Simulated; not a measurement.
# ThSb, relaxed from a wurtzite start to space group P6_3/mmc (read at 0.02 Å)

Computed with an electronic-structure code (plane waves, PAW, 420 eV cutoff): PBEsol, scalar-relativistic, no spin polarisation, Γ-centred 8×8×4 mesh, 0.05 eV Gaussian smearing; PAW files: the program's generated set soft_2.

```
CELL_PARAMETERS angstrom
5.34844 0.00000 0.00000
-2.67422 4.63188 0.00000
0.00000 0.00000 6.23481
ATOMIC_POSITIONS crystal
Th 0.66667 0.33333 0.06260
Th 0.33333 0.66667 0.56260
Sb 0.66667 0.33333 0.56260
Sb 0.33333 0.66667 0.06260
```

This is a trial structure; measured cells of the compound in the Crystallography Open Database are in space group Fm-3m (rock salt).

The cell has space group P6_3/mmc (read at 0.01 Å). In it the stress is -0.07, -0.07, -0.08, 0.00, 0.00, 0.00 GPa and the largest force component 0.000 eV/Å. Each change below starts from this cell, without further relaxation. Stress is in GPa, positive in compression, in the order xx, yy, zz, yz, xz, xy; energies are counted from the cell above and are free energies with the smearing's entropy, which match forces and stress in a metal.

**Question.** What happens when atom 1 (Th) is moved by 0.02 Å along x?

**Answer.** The energy changes by 1.2 meV per cell, and the force on it along the shift is -0.124 eV/Å (−F/u = 6.18 eV/Å²). Stress: -0.06, -0.07, -0.08, 0.00, 0.00, 0.21.
| atom | Fx (eV/Å) | Fy | Fz |
| --- | --- | --- | --- |
| Th1 | -0.124 | -0.003 | 0.000 |
| Th2 | -0.008 | 0.000 | 0.000 |
| Sb3 | 0.014 | 0.000 | 0.000 |
| Sb4 | 0.118 | 0.003 | 0.000 |
In a harmonic crystal the energy would rise by −½F·u = ½ × 6.18 × 0.02² eV = 1.2 meV, which matches.

**Question.** What stress follows from an engineering strain of -1 % in xz, atoms carried along?

**Answer.** -0.07, -0.07, -0.08, 0.00, 0.07, 0.00 GPa; the energy changes by 0.3 meV per cell.
The change of the stress over the strain gives a clamped-atom stiffness of about 6.9 GPa for this component.

Spin–orbit coupling, which matters for such heavy elements, is left out.

Cost: 3 timed runs behind this (PBEsol single point; inputs of 4 atoms) took 9.8 to 24 s of wall time each, on 4 threads (processor not recorded). Launch command: `dft run input.yaml --threads 4 --pin off --max-ram 4096MiB --backend cpu --events-out ev --progress --plain --runs-dir out`. The program was a development build.
